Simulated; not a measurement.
VO$_{2}$:
```yaml
crystal:
  lattice:
    - [-4.17161, 4.17161, 1.88242]
    - [4.17161, -4.17161, 1.88242]
    - [4.17161, 4.17161, -1.88242]
  atoms:
    - { symbol: V, position: [0.70357, 0.00000, 0.70357] }
    - { symbol: V, position: [0.29643, 0.00000, 0.29643] }
    - { symbol: V, position: [0.00000, 0.29643, 0.29643] }
    - { symbol: V, position: [0.00000, 0.70357, 0.70357] }
    - { symbol: O, position: [0.84645, 0.50000, 0.34645] }
    - { symbol: O, position: [0.15355, 0.50000, 0.65355] }
    - { symbol: O, position: [0.50000, 0.15355, 0.65355] }
    - { symbol: O, position: [0.50000, 0.84645, 0.34645] }
    - { symbol: O, position: [0.15748, 0.84252, 0.00000] }
    - { symbol: O, position: [0.84252, 0.15748, 0.00000] }
    - { symbol: O, position: [0.84252, 0.84252, 0.68504] }
    - { symbol: O, position: [0.15748, 0.15748, 0.31496] }
```
The run is spin-polarised; directions of the spins, atom by atom: ↑ ↑ ↑ ↑ 0 0 0 0 0 0 0 0.

Relaxed with PBEsol. Special points in fractions of this cell's reciprocal vectors: Γ (0.000, 0.000, 0.000); X (0.000, 0.000, 0.500); M (-0.500, 0.500, 0.500); Z (0.301, 0.301, -0.301); Z0 (-0.301, 0.699, 0.301); P (0.250, 0.250, 0.250); N (0.000, 0.500, 0.000).

Question: List the band energies nearest the Fermi level at these points for PBEsol (plane waves, PAW).

Answer: In eV from the Fermi level; about four levels below and three above (degenerate sets whole), none deeper than 8.9 eV; points with the same levels are listed once.

| k | below | above |
|---|---|---|
| Γ ↑ | -1.74 -0.28 -0.28 -0.21 | 0.32 0.55 0.55 |
| X ↑ | -1.04 -0.70 -0.69 -0.14 | 0.14 0.70 1.07 |
| M ↑ | -0.48 -0.48 -0.21 -0.03 | 0.48 0.78 0.78 |
| Z ↑ | -2.69 -2.69 -2.31 -0.75 | 0.08 0.08 0.28 |
| P ↑ | -2.31 -0.76 -0.08 -0.08 | 0.24 0.47 0.96 |
| N ↑ | -2.93 -2.80 -2.49 -0.55 | 0.03 0.09 0.09 |
| Γ ↓ | -3.00 -3.00 -2.84 -0.71 | 0.68 0.68 0.78 |
| X ↓ | -3.23 -3.01 -2.84 -0.11 | 0.33 0.37 0.99 |
| M ↓ | -3.35 -3.35 -3.33 -2.17 | 0.38 0.62 0.62 |
| Z ↓ | -3.32 -2.71 -2.71 -2.45 | 0.29 1.06 1.06 |
| P ↓ | -3.51 -3.51 -3.30 -3.26 -2.42 | 0.26 0.93 0.93 |
| N ↓ | -3.08 -2.90 -2.87 -2.57 | 0.42 1.02 1.07 |

Space group I4/mmm. The workflow started from a Materials Project entry (that database holds measured and hypothetical structures alike); the Crystallography Open Database copy checked does not list it. COD files the formula under space group No. 10, 12, 14, 136. Whether it is the stable phase at ambient conditions was not checked. Symmetry was held in the PBEsol relaxation; its stability against distortions is not shown here. Magnetic state: ferromagnetic, chosen from 3 collinear starts compared on coarse meshes (ties went to the first, and starts can fall back to one state), not a proven ground state. No Hubbard U is applied. The compound may be a true metal, but semilocal functionals without U, or a wrong spin order, can also close a gap.

Potentials: the earlier of the program's two PAW sets. The files were generated under PBE; for other functionals the program regenerates the frozen cores, and for LDA and PBEsol the local potential too.
